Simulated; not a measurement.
CeO2:
```
CELL_PARAMETERS angstrom
      0.00000     2.69903     2.69903
      2.69903     0.00000     2.69903
      2.69903     2.69903     0.00000
ATOMIC_POSITIONS crystal
  Ce 0.00000 0.00000 0.00000
  O  0.25000 0.25000 0.25000
  O  0.75000 0.75000 0.75000
```

Cartesian axes are those of the cell as given.

Give the high-frequency dielectric tensor and the Born effective charge tensors of the independent atoms from DFPT, DFT-PBEsol with PAW potentials.


ε∞:
```
7.77  0.00  0.00
0.00  7.77  0.00
0.00  0.00  7.77
```
Z* of atom 1 (Ce), rows: field, columns: displacement, in e:
```
5.77  0.00  0.00
0.00  5.77  0.00
0.00  0.00  5.77
```
Z* of atom 2 (O), rows: field, columns: displacement, in e:
```
-2.88   0.00   0.00
 0.00  -2.88   0.00
 0.00   0.00  -2.88
```


Space group Fm-3m (fluorite). The cell was relaxed with PBEsol under the symmetry of its start; phonons on a q-mesh show no instability. The run is not spin-polarised. The 4f shell is in the valence. No Hubbard U is applied. Scalar-relativistic: spin–orbit coupling is off unless named, which matters more the heavier the elements.

Potentials: the later of the program's two PAW sets.
